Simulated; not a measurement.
With PBE in a plane-wave PAW code, YIn in the CsCl type structure (Pm-3m) relaxes to a = 3.768 Å. Against the elements it lies at -0.51 eV/atom, with no fitted shifts.

Electronic character: metallic (no gap).

The first step of the workflow began from a Materials Project structure, measured or hypothetical; the Crystallography Open Database files this formula in space group No. 221, but the cells were not matched. Its standing as an ambient phase is unchecked. Symmetry was held in the PBE relaxation; whether a distortion lowers the energy is not shown. The run is not spin-polarised. The references are the lowest solids computed at this level, not always the standard phases. Scalar-relativistic: spin–orbit coupling is off unless named, which matters more the heavier the elements.

Potentials: the later of the program's two PAW sets.
